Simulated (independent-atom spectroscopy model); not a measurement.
Calculated by the mixture rule from the Elam, Ravel and Sieber tables (narrow beam). Densities come from database cells, mostly DFT-relaxed, and some compounds are hypothetical. Photon energy 356 keV.

Q: Which material comes closest to a target of 5.1 for narrow-beam half-value layer (mm)?
A. ZrOs (13.451 g/cm³)
B. CuAg₄TeO₆ (7.313 g/cm³)
C. CaW₂O₆ (6.949 g/cm³)
D. Ba₄CeMn₃O₁₂ (5.934 g/cm³)
E. GdZnIn (8.151 g/cm³)
F. Ta₂Cr₃Si (11.112 g/cm³)

A: C. The values are ZrOs 2.54; Ta₂Cr₃Si 3.38; CaW₂O₆ 5.02; GdZnIn 5.73; CuAg₄TeO₆ 7.74; Ba₄CeMn₃O₁₂ 8.86.
